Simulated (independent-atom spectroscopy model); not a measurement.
# SmPd₃: photoelectron survey

Material: SmPd₃, density 11.305 g/cm³ (from a cell in the Crystallography Open Database). Simulated survey. Each area is atoms × Dirac-Hartree-Slater cross section × dipole angular factor (unpolarised light) × TPP-2M mean free path, with flat transmission and tabulated elemental binding energies, so there are no chemical shifts. The TPP-2M gap parameter is set to 0, which shortens the paths if the solid is an insulator. At this photon energy non-dipole terms are ignored and TPP-2M is extrapolated. Listed are full shells bound by more than 14 eV, with kinetic energy above 150 eV and area above 1 % of the strongest (a doublet is listed only if both partners pass the cuts on binding and kinetic energy, and then whole if its stronger partner passes 1 %); Auger lines and the 2s levels of N, O and F are left out, and shallow levels are bands in real solids.

Input settings:

```yaml
task: "xps"
elements: ["Sm", "Pd"]
counts: [1, 3]
density: 11.305   # g/cm^3
photon_energy: 2984.3   # eV
source_analyser_angle: 54.7   # deg
valence_electrons: 39
tpp_gap_parameter: 0.0   # eV
```

Conditions: photon energy 2984.3 eV, 54.7° between source and analyser.

| binding energy (eV) | assignment | relative intensity |
| --- | --- | --- |
| 21.3 | Sm 5p | 4.4 |
| 37.4 | Sm 5s | 1.6 |
| 50.9 | Pd 4p3/2 | 17.9 |
| 55.7 | Pd 4p1/2 | 9.7 |
| 87.1 | Pd 4s | 10.5 |
| 129.0 | Sm 4d | 32.4 |
| 247.4 | Sm 4p3/2 | 19.6 |
| 265.6 | Sm 4p1/2 | 10.1 |
| 335.2 | Pd 3d5/2 | 60.9 |
| 340.5 | Pd 3d3/2 | 42.6 |
| 347.2 | Sm 4s | 8.5 |
| 532.3 | Pd 3p3/2 | 100.0 |
| 559.9 | Pd 3p1/2 | 52.7 |
| 671.6 | Pd 3s | 45.7 |
| 1083.4 | Sm 3d5/2 | 87.4 |
| 1110.9 | Sm 3d3/2 | 61.5 |
| 1419.8 | Sm 3p3/2 | 58.1 |
| 1541.0 | Sm 3p1/2 | 27.2 |
| 1723.0 | Sm 3s | 17.7 |

Question: How do the shares of the listed intensity compare with the atomic fractions?

Answer: Pd: 50.9 % of the intensity, 75.0 % of the atoms; Sm: 49.1 % of the intensity, 25.0 % of the atoms. Subshell cross sections and mean free paths differ from peak to peak.
